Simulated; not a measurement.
CeCo₂Ge₂:
```xyz
5
Lattice="-2.0723 2.0723 4.8127 2.0723 -2.0723 4.8127 2.0723 2.0723 -4.8127" Properties=species:S:1:pos:R:3 pbc="T T T"
Ce     0.0000     0.0000     0.0000
Co     0.0000     2.0723     2.4063
Co     2.0723     0.0000     2.4063
Ge     0.0000     0.0000     6.1218
Ge     0.0000     0.0000     3.5035
```
The run started spin-polarised and ended ferrimagnetic, with the Ce moment opposite to the Co moments (net 0.99 μB per cell).

Relaxed with r²SCAN.

Question: Which orbitals make up the states near the Fermi level in r²SCAN (plane waves, PAW)?

Answer: Within 0.5 eV of the Fermi level: Ce 4f 35 %, Co 3d 35 %, Ce 5d 13 %, Ge 4p 12 %. Projections are on Löwdin-orthogonalised atomic valence shells; empty p or d shells of many metals are not among them.

Question: Tabulate the density of states.

Answer: States/eV per cell of 5 atoms, in 0.25 eV bins, energy from the Fermi level.

```csv
E (eV),total,Co 3d,Ce 4f,Ge 4p
-7.85,0.69,0.09,0.01,0.05
-7.60,0.08,0.02,0.00,0.00
-7.35,0.00,0.00,0.00,0.00
-7.10,0.00,0.00,0.00,0.00
-6.85,0.00,0.00,0.00,0.00
-6.60,0.00,0.00,0.00,0.00
-6.35,0.00,0.00,0.00,0.00
-6.10,0.00,0.00,0.00,0.00
-5.85,0.00,0.00,0.00,0.00
-5.60,0.00,0.00,0.00,0.00
-5.35,0.34,0.07,0.00,0.16
-5.10,2.24,0.37,0.01,1.12
-4.85,2.68,0.44,0.02,1.37
-4.60,2.27,0.43,0.02,1.13
-4.35,2.37,0.59,0.02,1.15
-4.10,1.78,0.50,0.01,0.83
-3.85,1.68,0.63,0.01,0.68
-3.60,3.10,1.44,0.02,1.17
-3.35,4.38,2.04,0.03,1.67
-3.10,6.07,2.98,0.04,2.20
-2.85,6.40,3.63,0.05,1.95
-2.60,7.16,4.59,0.06,1.79
-2.35,7.01,4.73,0.07,1.54
-2.10,4.70,3.50,0.05,0.68
-1.85,5.96,4.89,0.05,0.48
-1.60,8.10,6.81,0.10,0.62
-1.35,3.66,2.88,0.06,0.30
-1.10,6.20,4.61,0.10,0.48
-0.85,10.03,7.74,0.29,0.64
-0.60,8.16,5.96,0.77,0.61
-0.35,6.20,2.59,1.82,0.76
-0.10,3.88,1.47,0.78,0.65
0.15,3.33,0.92,1.40,0.37
0.40,4.30,0.88,2.52,0.36
0.65,8.97,1.02,7.00,0.37
0.90,4.45,0.83,2.72,0.33
1.15,18.56,1.67,15.86,0.35
1.40,19.26,3.03,14.80,0.49
1.65,4.34,1.21,1.95,0.35
1.90,3.72,0.63,2.07,0.29
2.15,2.88,0.37,1.70,0.22
2.40,1.13,0.22,0.18,0.19
2.65,1.61,0.28,0.18,0.29
2.90,2.33,0.39,0.23,0.49
```

Space group I4/mmm. The first step of the workflow began from a Materials Project structure, measured or hypothetical; the Crystallography Open Database copy checked does not list it. Its standing as an ambient phase is unchecked. Symmetry was held in the r²SCAN relaxation, as lowered by the spin order; its stability against distortions is not shown here. Magnetic state: ferrimagnetic, the only order run, not a proven ground state. Caveat: open 4f shells can settle in a state that is not the lowest. Other orbital occupations within this spin state were not tried. No Hubbard U is applied. Scalar-relativistic: spin–orbit coupling is off unless named, which matters more the heavier the elements.

Potentials: the later of the program's two PAW sets.
